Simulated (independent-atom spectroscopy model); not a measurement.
ScHCl: X-ray fluorescence

Material: ScHCl, density 2.769 g/cm³ (from a DFT-relaxed cell). Simulated primary fluorescence of a thick homogeneous sample (Sherman equation, xraylib cascade cross sections); no secondary enhancement or detector response. Only a fixed set of main lines is modelled (Kα, Kβ; from Sc Lℓ, Lη, Lα, Lβ1-4,6,15, Lγ1-3; from Gd Mα and Mβ, which are rough), and Siegbahn partners within 80 eV are merged at their weighted mean. Lines under 1 keV or 0.3 % are left out.

Input settings:

```yaml
task: "xrf"
elements: ["Sc", "H", "Cl"]
counts: [1, 1, 1]
density: 2.769   # g/cm^3
photon_energy: 30.0   # keV
incidence_angle: 45   # deg
take_off_angle: 45   # deg
```

Conditions: 30 keV photons, incidence 45°, take-off 45° from the surface.

```tsv
energy (keV)	assignment	relative intensity	depth (μm)
2.622	Cl Kα1,2	24.1	7.7
2.816	Cl Kβ1,3	2.3	9.4
4.089	Sc Kα1,2	100.0	7.1
4.460	Sc Kβ1,3	16.2	8.9
```

The depth is the 1/e sampling depth of each line in this geometry.

Q: How do the shares of the listed intensity compare with the atomic fractions?

A: Sc: 81.5 % of the intensity, 33.3 % of the atoms; Cl: 18.5 % of the intensity, 33.3 % of the atoms. Excitation, fluorescence yield and absorption in the matrix differ from line to line. No peak is listed for H (not excited, outside the range or under the cut).
